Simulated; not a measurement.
An input:

Input:
```yaml
crystal:
  lattice:
    - [-1.575, 1.575, 1.575]
    - [1.575, -1.575, 1.575]
    - [1.575, 1.575, -1.575]
  atoms:
    - { symbol: Mo, position: [0.0, 0.0, 0.0] }
kpoints:
  mp_grid: { grid: [15, 15, 15] }
basis: { xc_grid: 2 }
hamiltonian:
  xc: pbesol
  pseudopotentials: { paw: { folder: ./paw }, kind: paw }
scf:
  occupations: { method: gaussian, width: 0.1 }
relax:
  f_tol: 0.02
  max_steps: 150
  cell: {}
output: { eigenvalues: true }
```

Problem. How many symmetry operations and irreducible k-points will the run report?

Solution. 48 operations, 120 of 3375 k-points.

Problem. With a cutoff of 420 eV, how many plane waves at Γ?

Solution. 321.

It took around 8 core-seconds (rough) on shared server cores.

Space group Im-3m (bcc (W type)). The cell was relaxed with PBEsol under the symmetry of its start. No spin polarisation was allowed.

Potentials: the earlier of the program's two PAW sets. The files were generated under PBE; for other functionals the program regenerates the frozen cores, and for LDA and PBEsol the local potential too.

The program is a plane-wave DFT code.
